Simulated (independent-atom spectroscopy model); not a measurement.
Model calculation of the refractive index n = 1 − δ + i β from Henke atomic scattering factors, independent atoms; the tables cover 30 eV to 30 keV.

The intended calculation: Sr₅FeMo₄O₁₅, density 5.556 g/cm³, photon energy 17479.3 eV.

Question: This was typed. What does the program do?

```yaml
formula: Sr5FeMo4O15
density: 5.556   # g/cm3
photon_energy: 17.4793   # eV
```

Answer: It refuses the input: photon energy outside the tables. The energy was typed in keV where eV is read. The sound input gives δ = 3.310e-06 and β = 1.372e-07.
